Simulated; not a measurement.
C₄H:
```yaml
crystal:
  lattice:
    - [2.50463, 0.00000, 0.00000]
    - [-1.25231, 2.16907, 0.00000]
    - [0.00000, 0.00000, 44.00000]
  atoms:
    - { symbol: C, position: [0.00000, 0.00000, 0.42359] }
    - { symbol: C, position: [0.33333, 0.66667, 0.43476] }
    - { symbol: C, position: [0.33333, 0.66667, 0.47043] }
    - { symbol: C, position: [0.00000, 0.00000, 0.48227] }
    - { symbol: C, position: [0.00000, 0.00000, 0.51773] }
    - { symbol: C, position: [0.33333, 0.66667, 0.52957] }
    - { symbol: C, position: [0.33333, 0.66667, 0.56524] }
    - { symbol: C, position: [0.00000, 0.00000, 0.57641] }
    - { symbol: H, position: [0.00000, 0.00000, 0.39857] }
    - { symbol: H, position: [0.00000, 0.00000, 0.60143] }
```
The layer is periodic in x and y and isolated along z.

Relaxed with r²SCAN+D4.

Q: All from the unnamed program at the r²SCAN+D4 level (PAW), unless another level is named. Give the hole effective mass, in the valley at Γ.

A: band 1: 0.61 mₑ; band 2: 0.26 mₑ.

Q: What about the ionisation potential (Kohn–Sham)?

A: 3.37 eV.

Q: And the electron effective mass, in the valley at Γ?

A: 1.1 mₑ.

Q: Predict the band gap.

A: 2.88 eV (direct).

Space group P-6m2 (lonsdaleite (0001) sheet of 4 bilayers, with hydrogen on both faces). The layer was typed in or built on a layer type; whether it exists free-standing was not checked. The r²SCAN+D4 relaxation kept the symmetry of its start; whether a distortion lowers the energy is not shown.

Potentials: the later of the program's two PAW sets.
